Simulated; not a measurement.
**GdCdPd: what a change of hamiltonian.hubbard, basis.ecutrho_ratio does**

All numbers are calculated (PBE, collinear spin, no spin-orbit coupling; PAW set soft_2, 420 eV, k-mesh 6×6×8), not measured. These are the settings of the reference run.

Cell:

```
Gd Cd Pd
1.0
     7.66761    0.00000    0.00000
    -3.83380    6.64034    0.00000
     0.00000    0.00000    3.98168
Gd Cd Pd
3 3 3
Direct
  0.59489 0.00000 0.00000
  0.40511 0.40511 0.00000
  0.00000 0.59489 0.00000
  0.25575 0.00000 0.50000
  0.74425 0.74425 0.50000
  0.00000 0.25575 0.50000
  0.00000 0.00000 0.00000
  0.66667 0.33333 0.50000
  0.33333 0.66667 0.50000
```

The reference run of this cell is solved again as a single point with these keys changed:

| key | reference run | changed run |
| --- | --- | --- |
| hamiltonian.hubbard | not typed | {sites: [{species: Gd, l: f, u_eff: 1.0}], double_counting: fll} |
| basis.ecutrho_ratio | not typed | 6 |

Does this change matter?



```
               quantity  reference run  changed run
         pressure (GPa)            0.0         -0.1
   largest force (eV/Å)           0.00         0.01
   gap on the mesh (eV)           0.00         0.00
moment of the cell (μB)          21.53        21.87
```

The Hamiltonian isn't the same, so energies aren't compared. It took 23 iterations.

Caveats: the reference run: Gd without a U keeps its half-filled shell, but its 4f levels lie too near the Fermi level; the reference run: open f or d shells may hold a state above the lowest; a single point, atoms not relaxed again; a change of U can also leave the f or d shell in another state.

Timing: of two timed runs behind this (inputs of 9 atoms), the shorter took 54 s of wall time and the longer 2.4 min, on 8 threads of Intel Xeon Platinum 8259CL (Skylake/Cascade Lake). Among them: PBE cell relaxation, 2.4 min. Launch command: `dft run input.yaml --threads 8 --pin off --max-ram 14336MiB --backend cpu --events-out ev --progress --plain --runs-dir out`. The hosts were shared, so the times are rough. The program was a development build.
